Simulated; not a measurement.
A run. Input:

Input:
```yaml
crystal:
  lattice:
    - [4.0734208448, 0.0, 0.0]
    - [-2.0367104224, 3.5276859319, 0.0]
    - [0.0, 0.0, 6.6387943063]
  atoms:
    - { symbol: Cd, position: [0.6666666667, 0.3333333333, 0.0005964117] }
    - { symbol: Cd, position: [0.3333333333, 0.6666666667, 0.5005964117] }
    - { symbol: S, position: [0.6666666667, 0.3333333333, 0.6246035883] }
    - { symbol: S, position: [0.3333333333, 0.6666666667, 0.1246035883] }
kpoints:
  mp_grid: { grid: [8, 8, 4] }
  band_path:
    path:
      - [[0.0, 0.0, 0.0], [0.5, 0.0, 0.0], [0.3333333333, 0.3333333333, 0.0], [0.0, 0.0, 0.0], [0.0, 0.0, 0.5], [0.5, 0.0, 0.5], [0.3333333333, 0.3333333333, 0.5], [0.0, 0.0, 0.5]]  # Γ-M-K-Γ-A-L-H-A
      - [[0.5, 0.0, 0.5], [0.5, 0.0, 0.0]]  # L-M
      - [[0.3333333333, 0.3333333333, 0.5], [0.3333333333, 0.3333333333, 0.0]]  # H-K
      - [VBM, CBM]
    npoints: 12
basis: { xc_grid: 2 }
hamiltonian:
  xc: lda
  pseudopotentials: { kind: paw }
scf:
  n_extra_bands: 8
  convergence: { dr2_threshold: 0.0000000001 }
  occupations: { method: fixed }
checkpoint: { write: static.run }
output:
  forces: true
  stress: true
  eigenvalues: true
  cutoff_correction: 700 eV
  dos:
    e_range: [-15.0, 12.0]
    de: 0.05
    nscf_kmesh: { grid: [12, 12, 7] }
    projected: { site_lists: { cell: [Cd, S] } }
```

Output (shortened):

```
Pseudopotential: Cd, paw, valence charge 20
Pseudopotential: S, paw, valence charge 6
Functional definition: SPW92
Crystal: 4 atoms, lattice volume = 95.398 Å³
Basis set: ecut = 420 eV, 1811 PW (Γ), exchange–correlation on 60×60×90 points (8 copies of the dense FFT grid, shifted against one another)
Bands: 34, of which v1, the nominal top of the filled ones, is band 26 counted from 1 (25 counted from 0)
Symmetry: 12 space group operations
Space group: P63mc (ITA 186), of the structure as read, at distance tolerance 4.6e-5 Å
k-points: 30 of 256 (time reversal used)
SCF iter   1: F=—  HF=-17977.314257 eV  |F-HF|=—  |Δ(HF+E_count)|=         —  Δρ=8.38e-3  dr2=6.31e-2  ethr=1.77e-3  ⟨swp⟩=5.0  Hψ=3451  notcnv=0  defer=178
preconditioner: auto → Resta (q_TF=auto, 2.466 Å⁻¹)
SCF iter   2: F=—  HF=-17977.297215 eV  |F-HF|=—  |Δ(HF+E_count)|=   1.70e-2  Δρ=3.41e-3  dr2=1.13e-2  ethr=1.21e-4  ⟨swp⟩=3.0  Hψ=1924  notcnv=0  defer=180
SCF iter   3: F=—  HF=-17977.293885 eV  |F-HF|=—  |Δ(HF+E_count)|=   3.33e-3  Δρ=9.59e-4  dr2=7.51e-4  ethr=2.18e-5  ⟨swp⟩=2.0  Hψ=1160  notcnv=0  defer=180
SCF iter   4: F=—  HF=-17977.293741 eV  |F-HF|=—  |Δ(HF+E_count)|=   1.44e-4  Δρ=2.53e-4  dr2=7.67e-5  ethr=1.44e-6  ⟨swp⟩=2.1  Hψ=1476  notcnv=0  defer=180
SCF iter   5: F=—  HF=-17977.293752 eV  |F-HF|=—  |Δ(HF+E_count)|=   1.04e-5  Δρ=7.04e-5  dr2=5.63e-6  ethr=1.48e-7  ⟨swp⟩=2.7  Hψ=1630  notcnv=0  defer=93
SCF iter   6: F=—  HF=-17977.293772 eV  |F-HF|=—  |Δ(HF+E_count)|=   1.98e-5  Δρ=1.11e-5  dr2=1.75e-7  ethr=1.08e-8  ⟨swp⟩=2.1  Hψ=1053  notcnv=0  defer=91
SCF iter   7: F=—  HF=-17977.293777 eV  |F-HF|=—  |Δ(HF+E_count)|=   5.20e-6  Δρ=2.59e-6  dr2=6.96e-9  ethr=3.37e-10  ⟨swp⟩=2.7  Hψ=1436  notcnv=0  defer=91
SCF iter   8: F=—  HF=-17977.293777 eV  |F-HF|=—  |Δ(HF+E_count)|=   3.62e-9  Δρ=5.46e-7  dr2=3.89e-10  ethr=1.34e-11  ⟨swp⟩=2.0  Hψ=1107  notcnv=0  defer=91
SCF iter   9: F=-17977.293777 eV  HF=-17977.293777 eV  |F-HF|=1.46e-11  |Δ(HF+E_count)|=  1.38e-10  Δρ=1.90e-7  dr2=2.75e-11  ethr=1.00e-12  ⟨swp⟩=9.5  Hψ=5006  notcnv=0
SCF 1 converged in 9 iterations: F = -17977.293777 eV  dr2 = 2.75e-11
NSCF: frozen V_eff on 28 k-points
NSCF: frozen V_eff on 28 k-points
NSCF: frozen V_eff on 9 k-points
NSCF: frozen V_eff on 3 k-points
NSCF: frozen V_eff on 3 k-points
NSCF: frozen V_eff on 3 k-points
NSCF: frozen V_eff on 3 k-points
NSCF: frozen V_eff on 3 k-points
NSCF: frozen V_eff on 124 k-points
NSCF: frozen V_eff on 76 k-points
SCF converged after 9 iterations
Free energy (F): -17977.293777 eV
Harris-Foulkes:  -17977.293777 eV  (|F-HF|=1.46e-11)
Internal energy: -17977.293777 eV  (E = F + TS)
E sigma→0 (E₀):  -17977.293777 eV
Estimated correction to a cutoff of 700 eV: -0.005124 eV
Fermi energy:    7.201434 eV
--- Per-component energies (eV) ---
  E_band       = -1003.638324
  E_kinetic    = 1225.792006
  E_local      = -7927.793320  (includes V_loc(G=0)·N_el)
  E_nonlocal   = 140.822590
  E_hartree    = 3634.924849
  E_xc         = -543.908387
  E_vxc        = -618.740726  (∫ρ·V_xc dr)
  E_paw        = -9032.460301  (= ΣΔE_a)
  E_vpaw       = -1093.569010  (= ΣTr[D̂ρ^β])
  E_aug_tail   = 0.000026  (compensation charges beyond the density's cutoff)
  E_ewald      = -5476.510773
  E_core_change = 1.839533  (= ΣΔE_core)
  E_smearing   =  0.000000  (= −TS)
  E_closure    = 0.000000  (closes the sum)
  Σ components = -17977.293777   (vs F -17977.293777, Δ=0.00e0)
  [band-id]    e_kinetic+e_local+e_nonlocal+2·e_hartree+e_vxc+e_vpaw+e_augmentation_tail = -1003.638736   (vs E_band -1003.638324, Δ=-4.12e-4)
--- Forces (eV/Å), atoms counted from 1 ---
  atom   1  Cd     0.00000000     0.00000000     0.00191367
  atom   2  Cd     0.00000000     0.00000000     0.00191367
  atom   3  S      0.00000000     0.00000000    -0.00191360
  atom   4  S      0.00000000     0.00000000    -0.00191360
  max |Σ_I F_I| component: 1.42e-7 eV/Å
--- Stress (GPa, compression-positive) ---
       -0.001854       0.000000       0.000000
        0.000000      -0.001854       0.000000
        0.000000       0.000000       0.003962
  P = ⅓ Tr σ = 0.0001 GPa (0.001 kbar)
--- Band table (eV; the first three rows and the last of 30) ---
  k-point 0: bands = ["-94.0070", "-94.0069", "-55.1584", "-55.1584", "-55.1583", "-55.1582", "-55.1582", "-55.1575", "-5.4255", "-4.9333", "-0.6988", "-0.6877", "-0.6877", "-0.5935", "-0.5935", "-0.2179", "-0.2179", "-0.1121", "-0.1121", "0.2613", "2.4471", …
  k-point 1: bands = ["-94.0070", "-94.0069", "-55.1584", "-55.1584", "-55.1583", "-55.1583", "-55.1582", "-55.1576", "-5.3521", "-5.0027", "-0.6778", "-0.6778", "-0.6547", "-0.6113", "-0.6113", "-0.1990", "-0.1990", "-0.1240", "-0.1240", "-0.0689", "3.1485", …
  k-point 2: bands = ["-94.0069", "-94.0069", "-55.1583", "-55.1583", "-55.1583", "-55.1583", "-55.1579", "-55.1579", "-5.1755", "-5.1755", "-0.6485", "-0.6485", "-0.6485", "-0.6485", "-0.4687", "-0.4687", "-0.1580", "-0.1580", "-0.1580", "-0.1580", "4.5460", …
  k-point 29: bands = ["-94.0069", "-94.0069", "-55.1589", "-55.1589", "-55.1586", "-55.1586", "-55.1578", "-55.1578", "-4.8235", "-4.8235", "-0.4977", "-0.4977", "-0.4634", "-0.4634", "-0.2389", "-0.2389", "-0.1754", "-0.1754", "0.4169", "0.4169", "2.8512", …
```

Cost: around 50 core-seconds (rough) on shared cores.

Space group P6_3mc (wurtzite). Symmetry was held in the LDA relaxation; phonons on a q-mesh show no instability. Scalar-relativistic: spin–orbit coupling is off unless named, which matters more the heavier the elements.

Potentials: the later of the program's two PAW sets.

The program is a plane-wave DFT code.
